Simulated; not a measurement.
Be2Sn:
```yaml
crystal:
  lattice:
    - [0.00000, 2.88046, 2.88046]
    - [2.88046, 0.00000, 2.88046]
    - [2.88046, 2.88046, 0.00000]
  atoms:
    - { symbol: Sn, position: [0.00000, 0.00000, 0.00000] }
    - { symbol: Be, position: [0.25000, 0.25000, 0.25000] }
    - { symbol: Be, position: [0.75000, 0.75000, 0.75000] }
```

Relaxed with PBEsol. Special points in fractions of this cell's reciprocal vectors: Γ (0.000, 0.000, 0.000); X (0.500, 0.000, 0.500); U (0.625, 0.250, 0.625); K (0.375, 0.375, 0.750); L (0.500, 0.500, 0.500); W (0.500, 0.250, 0.750).

Question: List the band energies nearest the Fermi level at these points for DFT-PBEsol with spin–orbit coupling with PAW potentials.

Answer: In eV from the Fermi level; about four levels below and three above (degenerate sets whole), none deeper than 8.9 eV; points with the same levels are listed once.

```tsv
k	below	above
Γ	–	0.58 0.58 0.81 0.81 0.81 0.81
X	-3.46 -3.46 -0.38 -0.38	0.59 0.59 6.84 6.84
U	-5.23 -5.23 -3.02 -3.02	0.33 0.33 3.35 3.35
L	-1.40 -1.40 -1.12 -1.12	1.50 1.50 1.54 1.54
W	-5.17 -5.17 -4.40 -4.40	2.82 2.82 2.83 2.83
```

Space group Fm-3m (fluorite or antifluorite type). A made-up cell: these elements were put on the sites of a structure type; neither database checked (COD, Materials Project) lists it. Its standing as an ambient phase is unchecked. Symmetry was held in the PBEsol relaxation; its stability against distortions is not shown here.

Potentials: the earlier of the program's two PAW sets. The files were generated under PBE; for other functionals the program regenerates the frozen cores, and for LDA and PBEsol the local potential too.
